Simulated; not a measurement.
An input:

Input:
```yaml
crystal:
  lattice:
    - [3.7758280866, 0.0, 0.0]
    - [-1.8879140433, 3.2699630433, 0.0]
    - [0.0, 0.0, 12.066085179]
  atoms:
    - { symbol: La, position: [0.0, 0.0, 0.0] }
    - { symbol: La, position: [0.0, 0.0, 0.5] }
    - { symbol: La, position: [0.3333333333, 0.6666666667, 0.25] }
    - { symbol: La, position: [0.6666666667, 0.3333333333, 0.75] }
kpoints:
  mp_grid: { grid: [13, 13, 4] }
  band_path:
    path:
      - [[0.0, 0.0, 0.0], [0.5, 0.0, 0.0], [0.3333333333, 0.3333333333, 0.0], [0.0, 0.0, 0.0], [0.0, 0.0, 0.5], [0.5, 0.0, 0.5], [0.3333333333, 0.3333333333, 0.5], [0.0, 0.0, 0.5]]  # Γ-M-K-Γ-A-L-H-A
      - [[0.5, 0.0, 0.5], [0.5, 0.0, 0.0]]  # L-M
      - [[0.3333333333, 0.3333333333, 0.5], [0.3333333333, 0.3333333333, 0.0]]  # H-K
    npoints: 12
hamiltonian:
  xc: r2scan
  pseudopotentials: { kind: paw }
scf:
  n_extra_bands: 8
  convergence: { dr2_threshold: 0.0000000001 }
  occupations: { method: gaussian, width: 0.1 }
checkpoint: { write: metal.run }
output:
  forces: true
  stress: true
  eigenvalues: true
  cutoff_correction: 700 eV
  dos:
    e_range: [-15.0, 12.0]
    de: 0.05
    nscf_kmesh: { grid: [19, 19, 6] }
    projected: { site_lists: { cell: [La] } }
```

### Question
How many symmetry operations and irreducible k-points will the run report?

### Answer
24 operations, 63 of 676 k-points.

### Question
With a cutoff of 500 eV, how many plane waves at Γ?

### Answer
3751.

It took very roughly 2.7 core-minutes on shared server cores.

Space group P6_3/mmc (dhcp (α-La type)). The r²SCAN relaxation kept the symmetry of its start. Spin–orbit coupling is left out wherever it is not named.

Potentials: the later of the program's two PAW sets.

The program is a plane-wave DFT code.
